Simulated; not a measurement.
A run. Input:

Input:
```yaml
crystal:
  lattice:
    - [0.0, 1.990397954, 1.990397954]
    - [1.990397954, 0.0, 1.990397954]
    - [1.990397954, 1.990397954, 0.0]
  atoms:
    - { symbol: Li, position: [0.0, 0.0, 0.0] }
    - { symbol: H, position: [0.5, 0.5, 0.5] }
kpoints:
  mp_grid: { grid: [12, 12, 12] }
  band_path:
    path:
      - [[0.0, 0.0, 0.0], [0.5, 0.0, 0.5], [0.625, 0.25, 0.625]]  # Γ-X-U
      - [[0.375, 0.375, 0.75], [0.0, 0.0, 0.0], [0.5, 0.5, 0.5], [0.5, 0.25, 0.75], [0.5, 0.0, 0.5]]  # K-Γ-L-W-X
      - [VBM, CBM]
    npoints: 18
basis: { xc_grid: 2 }
hamiltonian:
  xc: pbesol
  pseudopotentials: { kind: paw }
scf:
  n_extra_bands: 8
  convergence: { dr2_threshold: 0.0000000001 }
  occupations: { method: fixed }
checkpoint: { write: static.run }
output:
  forces: true
  stress: true
  eigenvalues: true
  cutoff_correction: 700 eV
  dos:
    e_range: [-15.0, 12.0]
    de: 0.05
    nscf_kmesh: { grid: [18, 18, 18] }
    projected: { site_lists: { cell: [H, Li] } }
```

Output (shortened):

```
Pseudopotential: Li, paw, valence charge 3
Pseudopotential: H, paw, valence charge 1
Functional definition: PBEsol
Crystal: 2 atoms, lattice volume = 15.771 Å³
Basis set: ecut = 420 eV, 331 PW (Γ), exchange–correlation on 40×40×40 points (8 copies of the dense FFT grid, shifted against one another)
Bands: 10, of which v1, the nominal top of the filled ones, is band 2 counted from 1 (1 counted from 0)
Symmetry: 48 space group operations
Space group: Fm-3m (ITA 225), of the structure as read, at distance tolerance 2.5e-5 Å
k-points: 72 of 1728
SCF iter   1: F=—  HF=-219.506081 eV  |F-HF|=—  |Δ(HF+E_count)|=         —  Δρ=7.61e-3  dr2=6.10e-3  ethr=1.77e-3  ⟨swp⟩=3.6  Hψ=3599  notcnv=0  defer=413
preconditioner: auto → none
SCF iter   2: F=—  HF=-219.503591 eV  |F-HF|=—  |Δ(HF+E_count)|=   2.49e-3  Δρ=2.93e-3  dr2=8.82e-4  ethr=1.52e-4  ⟨swp⟩=1.2  Hψ=1308  notcnv=0  defer=385
SCF iter   3: F=—  HF=-219.503203 eV  |F-HF|=—  |Δ(HF+E_count)|=   3.87e-4  Δρ=2.20e-4  dr2=6.53e-6  ethr=2.20e-5  ⟨swp⟩=2.7  Hψ=658  notcnv=0  defer=366
SCF iter   4: F=—  HF=-219.503199 eV  |F-HF|=—  |Δ(HF+E_count)|=   4.29e-6  Δρ=1.16e-4  dr2=1.67e-6  ethr=1.63e-7  ⟨swp⟩=1.9  Hψ=559  notcnv=0  defer=227
SCF iter   5: F=—  HF=-219.503199 eV  |F-HF|=—  |Δ(HF+E_count)|=   1.59e-7  Δρ=3.49e-5  dr2=1.50e-7  ethr=4.18e-8  ⟨swp⟩=1.0  Hψ=493  notcnv=0  defer=227
SCF iter   6: F=—  HF=-219.503199 eV  |F-HF|=—  |Δ(HF+E_count)|=   1.90e-7  Δρ=5.53e-6  dr2=3.77e-9  ethr=3.76e-9  ⟨swp⟩=1.0  Hψ=493  notcnv=0  defer=227
SCF iter   7: F=-219.503199 eV  HF=-219.503199 eV  |F-HF|=1.03e-11  |Δ(HF+E_count)|=   1.29e-9  Δρ=4.10e-7  dr2=2.11e-11  ethr=2.50e-12  ⟨swp⟩=7.2  Hψ=3554  notcnv=0
SCF 1 converged in 7 iterations: F = -219.503199 eV  dr2 = 2.11e-11
NSCF: frozen V_eff on 16 k-points
NSCF: frozen V_eff on 16 k-points
NSCF: frozen V_eff on 16 k-points
NSCF: frozen V_eff on 12 k-points
NSCF: frozen V_eff on 3 k-points
NSCF: frozen V_eff on 3 k-points
NSCF: frozen V_eff on 3 k-points
NSCF: frozen V_eff on 3 k-points
NSCF: frozen V_eff on 3 k-points
NSCF: frozen V_eff on 3 k-points
NSCF: frozen V_eff on 129 k-points
NSCF: frozen V_eff on 195 k-points
SCF converged after 7 iterations
Free energy (F): -219.503199 eV
Harris-Foulkes:  -219.503199 eV  (|F-HF|=1.03e-11)
Internal energy: -219.503199 eV  (E = F + TS)
E sigma→0 (E₀):  -219.503199 eV
Estimated correction to a cutoff of 700 eV: -0.001642 eV
Fermi energy:    0.911600 eV
--- Per-component energies (eV) ---
  E_band       = -88.575117
  E_kinetic    = 35.771198
  E_local      = -123.262605  (includes V_loc(G=0)·N_el)
  E_nonlocal   = -31.716426
  E_hartree    = 34.376922
  E_xc         = -19.843557
  E_vxc        = -25.812359  (∫ρ·V_xc dr)
  E_paw        = -20.078420  (= ΣΔE_a)
  E_vpaw       = -12.307665  (= ΣTr[D̂ρ^β])
  E_aug_tail   = -0.001107  (compensation charges beyond the density's cutoff)
  E_ewald      = -94.749204
  E_smearing   =  0.000000  (= −TS)
  E_closure    =  0.000000  (closes the sum)
  Σ components = -219.503199   (vs F -219.503199, Δ=0.00e0)
  [band-id]    e_kinetic+e_local+e_nonlocal+2·e_hartree+e_vxc+e_vpaw+e_augmentation_tail = -88.575120   (vs E_band -88.575117, Δ=-3.67e-6)
--- Forces (eV/Å), atoms counted from 1 ---
  atom   1  Li     0.00000000     0.00000000     0.00000000
  atom   2  H      0.00000000     0.00000000     0.00000000
  max |Σ_I F_I| component: 0.0 eV/Å
--- Stress (GPa, compression-positive) ---
       -0.026043       0.000000       0.000000
        0.000000      -0.026043       0.000000
        0.000000       0.000000      -0.026043
  P = ⅓ Tr σ = -0.0260 GPa (-0.260 kbar)
--- Band table (eV; the first three rows and the last of 72) ---
  k-point 0: bands = ["-42.7901", "-4.7159", "17.2780", "18.8844", "18.8844", "18.8844", "23.4657", "23.4657", "23.4657", "24.9617"]
  k-point 1: bands = ["-42.7865", "-4.5917", "16.1310", "18.1411", "18.5797", "18.5797", "22.9062", "24.0997", "24.0997", "27.6371"]
  k-point 2: bands = ["-42.7768", "-4.2248", "13.4186", "17.0728", "18.0171", "18.0171", "23.4285", "24.8137", "24.8137", "26.4525"]
  k-point 71: bands = ["-42.7200", "0.6625", "5.9630", "5.9630", "12.6862", "18.6733", "25.0378", "25.0378", "29.2401", "37.3359"]
```

Cost: around 5 core-seconds (rough) on shared cores.

Symmetry was held in the PBEsol relaxation.

Potentials: the later of the program's two PAW sets.

The program is a plane-wave DFT code.
